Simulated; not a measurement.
## How far is this Al₃Ir from the hull?

All numbers below come from an electronic-structure code, DFT PBE, scalar-relativistic, plane waves, PAW. Settings: cutoff 420 eV, Γ-centred meshes spaced at most about 0.3 Å⁻¹, and about 0.25 Å⁻¹ or finer for metals (2π included), Gaussian smearing. No spin polarisation.

Formation energies are uncorrected and refer to the elements' standard structures at the same level.

These are static total energies at zero pressure. Spin–orbit coupling, which can matter for Ir, is left out.

The competitors are the elements and 4 reference phases of this chemical system (from databases or known types: Al3Ir, Al9Ir2, AlIr, AlIr3), relaxed at the same level; other known phases may be missing.

The candidate was reached from: a relaxed cell, shaken at random and relaxed again.

```
Al Ir
1.0
     4.41938    0.00000    0.00000
     0.00000    7.65119    0.00000
    -0.10151    0.00000    4.77002
Al Ir
6 2
Direct
  0.74823 0.57998 0.43600
  0.25177 0.07998 0.56400
  0.25177 0.42002 0.56400
  0.74823 0.92002 0.43600
  0.24699 0.75000 0.94945
  0.75301 0.25000 0.05055
  0.75192 0.25000 0.55339
  0.24808 0.75000 0.44661
```

Problem. Is it stable, and against what?

Solution. Not the lowest form: another structure of the same formula lies lower. Its formation energy is -0.435 eV/atom. The lowest competing phase at this composition is this:

| phase | space group | source | share of atoms | ΔE_f (eV/atom) |
| --- | --- | --- | --- | --- |
| Al3Ir | P6_3/mmc (No. 194) | Materials Project | 1.0000 | -0.650 |

The candidate lies 0.22 eV/atom above this phase. The candidate matches no cell in the subsets of the Crystallography Open Database and the Materials Project at hand. The margin is far too high for a likely synthesis.
